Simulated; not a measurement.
The relaxed structure here is a generated cell of NbSi: the first start was made by placing the elements on the sites of a structure type, and the end was not matched to a known phase here, so it may be hypothetical.

One stationary structure of NbSi. Space group P2₁3 (No. 198), AFLOW prototype AB_cP8_198_a_a (B20, as in FeSi). The numbers are results of r2SCAN (plane waves to 500 eV, PAW, scalar-relativistic), not measurements.

```cif
data_Nb4Si4
_chemical_formula_sum 'Nb4 Si4'
_space_group_name_H-M_alt 'P213'
_space_group_IT_number 198
_space_group_name_Hall 'P 2ac 2ab 3'
_cell_length_a 5.04370
_cell_length_b 5.04370
_cell_length_c 5.04370
_cell_angle_alpha 90.000
_cell_angle_beta 90.000
_cell_angle_gamma 90.000
loop_
_atom_site_label
_atom_site_type_symbol
_atom_site_symmetry_multiplicity
_atom_site_Wyckoff_symbol
_atom_site_fract_x
_atom_site_fract_y
_atom_site_fract_z
_atom_site_occupancy
Nb1 Nb 4 a 0.13943 0.13943 0.13943 1
Si1 Si 4 a 0.84688 0.84688 0.84688 1
```

```yaml
volume_per_atom: 16.04 Å³
band_gap: no gap (metallic)
Density of states at the Fermi level: about 0.41 states/eV/atom (0.05 eV Fermi–Dirac broadening, 9×9×9 k-mesh)
shortest_distances: Nb–Si 2.56 Å; Nb–Nb 3.10 Å; Si–Si 3.11 Å
k-mesh: 9×9×9
```

Band energies at high-symmetry points (eV from the Fermi level; labels of this space group; no spin-orbit coupling), from −5 eV up to 1.4 eV:

| point | energies |
|---|---|
| Γ | -3.97 -3.97 -3.97 -3.18 -3.18 -3.18 -2.55 -1.97 -1.97 -1.52 -1.52 -1.52 -0.56 -0.56 -0.56 |
| X | -4.77 -4.77 -3.47 -3.47 -2.72 -2.72 -2.04 -2.04 -1.61 -1.61 -1.26 -1.26 -0.68 -0.68 0.43 0.43 |
| M | -4.12 -4.12 -3.79 -3.79 -3.41 -3.41 -2.64 -2.64 -1.01 -1.01 -0.59 -0.59 -0.02 -0.02 0.42 0.42 0.67 0.67 |
| R | -4.93 -4.93 -4.93 -4.93 -2.11 -2.11 -2.11 -2.11 -2.01 -2.01 -2.01 -2.01 1.07 1.07 1.07 1.07 |
| X1 | -4.77 -4.77 -3.47 -3.47 -2.72 -2.72 -2.04 -2.04 -1.61 -1.61 -1.26 -1.26 -0.68 -0.68 0.43 0.43 |

No spin polarisation in the result.

The run could not lose the symmetry of its start; a randomly shaken copy of 8 atoms returns to this structure.
